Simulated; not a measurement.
(001) slab cut from the bulk of CoPdO₂, 15 Å of vacuum:

```yaml
crystal:
  lattice:
    - [2.81493, 0.00000, 0.00000]
    - [-1.40747, 2.43780, 0.00000]
    - [0.00000, 0.00000, 24.76448]
  atoms:
    - { symbol: O, position: [0.00000, 0.00000, 0.30285] }
    - { symbol: Co, position: [0.33333, 0.66667, 0.34135] }
    - { symbol: O, position: [0.66667, 0.33333, 0.37984] }
    - { symbol: Pd, position: [0.66667, 0.33333, 0.45995] }
    - { symbol: O, position: [0.66667, 0.33333, 0.54005] }
    - { symbol: Co, position: [0.00000, 0.00000, 0.57855] }
    - { symbol: O, position: [0.33333, 0.66667, 0.61704] }
    - { symbol: Pd, position: [0.33333, 0.66667, 0.69715] }
```

Theory: DFT PBEsol, scalar-relativistic, plane waves, PAW. Settings: cutoff 420 eV, Γ-centred mesh 12×12×1 on the computed 8-atom cell, Gaussian smearing of 0.10 eV; no spin polarisation. A dipole correction removes the field between periodic images along c.

This base run converges in 14 iterations with a largest force of 1.236 eV/Å and a work function of 4.65 eV on the top face.

One setting at a time is then changed, some of them on purpose to poor values; changes count from the base run, energies are extrapolated to zero smearing, γ keeps the base's bulk energy, atoms stay where they are, and risky runs are capped at 50 to 100 iterations.

Q: What happens with k mesh 2×2×1?

A: It converges in 23 iterations; ΔE (meV/atom) +233.7, Δγ (J/m²) +2.183, Δφ top (eV) +1.06, largest force (eV/Å) 1.686, largest change of a force (eV/Å) 1.261.

Q: What happens with k mesh 12×12×3?

A: It converges in 14 iterations; ΔE (meV/atom) 0.0, Δγ (J/m²) 0.000, Δφ top (eV) 0.00, largest force (eV/Å) 1.236, largest change of a force (eV/Å) 0.000.

Q: What happens with occupations gaussian 1.5 eV?

A: It converges in 10 iterations; ΔE (meV/atom) +18.1, Δγ (J/m²) +0.169, Δφ top (eV) +0.51, largest force (eV/Å) 1.698, largest change of a force (eV/Å) 0.619.

Q: What happens with at most 2 SCF iterations?

A: It doesn't converge (2 iterations).

Q: What happens with the slab thickened to 16 atoms (same faces, atoms at the bulk's places)?

A: It converges in 15 iterations; ΔE (meV/atom) -102.5, Δγ (J/m²) +0.004, Δφ top (eV) -0.01, largest force (eV/Å) 1.242.

Spin polarisation was left out, and a magnetic state may lie lower. 

Cost: 10 runs of about 7.3 core-minutes in all, on Intel Xeon Processor @ 2.70GHz (shared hosts).